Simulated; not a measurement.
**Is this Al₂Cu₃ stable against decomposition?**

Computed with DFT PBE, scalar-relativistic, plane waves, PAW. Settings: cutoff 420 eV, Γ-centred meshes spaced at most about 0.3 Å⁻¹, and about 0.25 Å⁻¹ or finer for metals (2π included), Gaussian smearing. No spin polarisation.

The zero of energy is the elements' standard structures at the same level; no fitted shifts are applied.

These are static total energies at zero pressure.

The competitors are the elements and 6 reference phases of this chemical system (from databases or known types: Al2Cu, Al3Cu, Al3Cu2, Al4Cu9, AlCu, AlCu3), relaxed at the same level; other known phases may be missing.

The candidate was reached from: Al and Cu ordered on bcc sites.

```cif
data_structure
_symmetry_space_group_name_H-M 'R-3m:H'
_symmetry_Int_Tables_number 166
_cell_length_a 4.1679
_cell_length_b 4.1679
_cell_length_c 12.9959
_cell_angle_alpha 90.000
_cell_angle_beta 90.000
_cell_angle_gamma 120.000
_cell_volume 195.51
loop_
_atom_site_label
_atom_site_type_symbol
_atom_site_symmetry_multiplicity
_atom_site_Wyckoff_symbol
_atom_site_fract_x
_atom_site_fract_y
_atom_site_fract_z
_atom_site_occupancy
Al1 Al 6 c 0.00000 0.00000 0.89700 1
Cu1 Cu 6 c 0.33333 0.66667 0.96811 1
Cu2 Cu 3 b 0.66667 0.33333 0.83333 1
```

Task: Where does it stand against these competitors?

Result: Not stable. Its formation energy is -0.171 eV/atom. The lowest competing mixture at this composition is this:

| phase | space group | source | share of atoms | ΔE_f (eV/atom) |
| --- | --- | --- | --- | --- |
| AlCu | P-1 (No. 2) | Materials Project | 0.4800 | -0.220 |
| Al4Cu9 | P-43m (No. 215) | Materials Project | 0.5200 | -0.217 |

The mixture lies at -0.218 eV/atom, and the candidate lies 47 meV/atom above it. The candidate matches no cell in the subsets of the Crystallography Open Database and the Materials Project at hand. Such a margin is small enough for a metastable phase. Whether it is a true minimum wasn't tested by phonons.
